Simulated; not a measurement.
TlSn (L1₀ or tetragonal B2, P4/mmm) at seven volumes, plane-wave PAW PBEsol, shape and atoms relaxed at each, though the shape not fully at 27.472 Å³/atom. One row is withheld.

```json
[
 {"V (Å³/atom)": "24.999", "P (GPa)": "5.70"},
 {"V (Å³/atom)": "25.824", "P (GPa)": "3.49"},
 {"V (Å³/atom)": "26.648", "P (GPa)": "1.65"},
 {"V (Å³/atom)": "27.472", "P (GPa)": "0.12"},
 {"V (Å³/atom)": "28.296", "P (GPa)": "-1.16"},
 {"V (Å³/atom)": "29.120", "P (GPa)": "?"},
 {"V (Å³/atom)": "29.944", "P (GPa)": "-3.09"}
]
```

Fit the shown pressures and predict the withheld one.

P = (3/2)B₀(x^(7/2) − x^(5/2))[1 + (3/4)(B′ − 4)(x − 1)] with x = (V₀/V)^(2/3). Least squares on the six rows gives V₀ = 27.543 Å³/atom, B₀ = 45.8 GPa, B′ = 5.14. At V = 29.120, x = 0.9636 and P = -2.21 GPa. The run itself gave -2.22 GPa.

The workflow started from an entry of the Crystallography Open Database (COD). Its standing as an ambient phase is unchecked. The cell at 27.472 Å³/atom keeps an uneven stress of up to 0.3 GPa, and its c axis (5.06 Å) is shorter than at the next smaller volume (5.17 Å), so it lies off the line of relaxed shapes. The cell was relaxed with PBEsol under the symmetry of its start; of distortions, only those at the zone centre were tested. Scalar-relativistic: spin–orbit coupling is off unless named, which matters more the heavier the elements.

Potentials: the later of the program's two PAW sets.
